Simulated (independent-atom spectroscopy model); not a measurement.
Simulated without chemical shifts from Dirac-Slater cross sections, dipole angular factors and TPP-2M paths; analyser transmission is flat. The TPP-2M gap parameter is set to 0, which shortens the paths if the solid is an insulator. Listed are full shells bound by more than 14 eV, with kinetic energy above 150 eV and area above 1 % of the strongest (a doublet is listed only if both partners pass the cuts on binding and kinetic energy, and then whole if its stronger partner passes 1 %); Auger lines and the 2s levels of N, O and F are left out, and shallow levels are bands in real solids. Conditions: photon energy 1486.7 eV, 60° between source and analyser; density 5.987 g/cm³.

Task: Which composition gives this spectrum?

```tsv
binding energy (eV)	relative intensity
47.2	23.6
82.3	11.4
188.0	10.3
638.7	100.0
649.9	51.2
769.1	43.8
```

In this model the signal per atom, relative to the largest, is 1.00 for the peak at 638.7, 0.0771 for the peak at 188.0.

A. Mn₂B
B. Mn₃B₄
C. MnB₂
D. MnB

Result: B. Assignments: 47.2 Mn 3p, 82.3 Mn 3s, 188.0 B 1s, 638.7 Mn 2p3/2, 649.9 Mn 2p1/2, 769.1 Mn 2s. Intensity over signal per atom gives Mn 100.0/1.00 ≈ 100, B 10.3/0.0771 ≈ 130, in the ratio 3 : 4.
